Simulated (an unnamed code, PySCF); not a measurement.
A molecule has these computed properties:

mean static polarisability (B3LYP/def2-TZVPD, PySCF; gas phase, geometry B3LYP-D3(BJ)/def2-TZVP): 53.1 bohr³
mean static polarisability (PBE0/def2-TZVPD, PySCF; gas phase, geometry B3LYP-D3(BJ)/def2-TZVP): 52.7 bohr³
orbital gap (M06-2X/def2-TZVPD, PySCF; gas phase, geometry B3LYP-D3(BJ)/def2-TZVP): 7.32 eV
vertical electron affinity (to the doublet; negative means unbound) (CCSD(T)/CBS(def2-TZVPPD,def2-QZVPPD), the unnamed code; geometry B3LYP-D3(BJ)/def2-TZVP (unnamed code). Frozen core, no spin-orbit coupling): 0.49 eV
orbital gap (PBE0/def2-TZVPD, PySCF; gas phase, geometry B3LYP-D3(BJ)/def2-TZVP): 5.50 eV
dipole moment (CAM-B3LYP/def2-TZVPD, PySCF; gas phase, geometry B3LYP-D3(BJ)/def2-TZVP): 2.42 D
orbital gap (B3LYP/def2-TZVPD, PySCF; gas phase, geometry B3LYP-D3(BJ)/def2-TZVP): 5.06 eV
dipole moment (PBE0/def2-TZVPD, PySCF; gas phase, geometry B3LYP-D3(BJ)/def2-TZVP): 2.27 D
highest occupied level (CAM-B3LYP/def2-TZVPD, PySCF; gas phase, geometry B3LYP-D3(BJ)/def2-TZVP): -9.14 eV

Task: To which candidate do these values belong?
A. H3Ge+ (SMILES [GeH3+])
B. CdS (SMILES [S]=[Cd])
C. HGeO+ (SMILES [OH+]=[Ge])
D. GeS (SMILES [S]=[Ge])

Result: D, GeS (SMILES [S]=[Ge]). The others differ: H3Ge+ (SMILES [GeH3+]) has mean static polarisability 22.8 bohr³ (B3LYP/def2-TZVPD, PySCF; gas phase, geometry PBE0-D3(BJ)/def2-TZVPD) and orbital gap 6.67 eV (B3LYP/def2-TZVPD, PySCF; gas phase, geometry PBE0-D3(BJ)/def2-TZVPD); CdS (SMILES [S]=[Cd]) has dipole moment 6.14 D (CAM-B3LYP/def2-TZVPD, PySCF; gas phase, geometry B3LYP-D3(BJ)/def2-TZVPD) and orbital gap 3.85 eV (M06-2X/def2-TZVPD, PySCF; gas phase, geometry r2SCAN-D4/def2-TZVPD); HGeO+ (SMILES [OH+]=[Ge]) has mean static polarisability 24.1 bohr³ (B3LYP/def2-TZVPD, PySCF; gas phase, geometry PBE0-D3(BJ)/def2-TZVP) and highest occupied level -18.53 eV (CAM-B3LYP/def2-TZVPD, PySCF; gas phase, geometry ωB97X-D3(BJ)/def2-TZVP).
